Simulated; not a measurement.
The relaxed structure here is a generated cell of CdS: the first start was made by a random draw of sites in a space group, and the end was not matched to a known phase here, so it may be hypothetical. Known forms of CdS include space group No. 186, 216.

One stationary structure of CdS. Space group P4/mmm (No. 123). Level of theory: r2SCAN (plane waves to 500 eV, PAW, scalar-relativistic).

```cif
data_Cd2S2
_chemical_formula_sum 'Cd2 S2'
_space_group_name_H-M_alt 'P4/mmm'
_space_group_IT_number 123
_space_group_name_Hall '-P 4 2'
_cell_length_a 4.08329
_cell_length_b 4.08329
_cell_length_c 6.39053
_cell_angle_alpha 90.000
_cell_angle_beta 90.000
_cell_angle_gamma 90.000
loop_
_atom_site_label
_atom_site_type_symbol
_atom_site_symmetry_multiplicity
_atom_site_Wyckoff_symbol
_atom_site_fract_x
_atom_site_fract_y
_atom_site_fract_z
_atom_site_occupancy
Cd1 Cd 2 h 0.50000 0.50000 0.20692 1
S1 S 2 e 0.00000 0.50000 0.50000 1
```

| Property | Value |
|---|---|
| Volume per atom | 26.64 Å³ |
| Band gap | zero (metallic) |
| Density of states at the Fermi level | about 0.34 states/eV/atom (0.05 eV Fermi–Dirac broadening, 11×11×8 k-mesh) |
| Shortest distances | Cd–Cd 2.64 Å; Cd–S 2.77 Å; S–S 2.89 Å |
| k-mesh | 11×11×8 |

Band energies at high-symmetry points (eV from the Fermi level; labels of this space group; no spin-orbit coupling), from −5 eV up to 4.0 eV:

```csv
point,energies
Γ,-4.15 -4.15 -3.60 -0.99 0.77 0.77 3.08
X,-3.90 -3.62 -3.10 -2.70 -2.05 -2.01 -1.81 1.34 3.82
M,-2.82 -2.82 -0.92 0.52 1.46 2.02 2.45 2.45
Z,-4.00 -4.00 -1.38 -1.00 0.71 0.81 0.81
R,-4.64 -3.53 -3.35 -2.54 -2.04 -1.99 -0.61 2.99 3.28
A,-3.18 -3.18 -2.06 1.46 2.02
```

No spin polarisation in the result.

The run could not lose the symmetry of its start, so the end can be a saddle point.
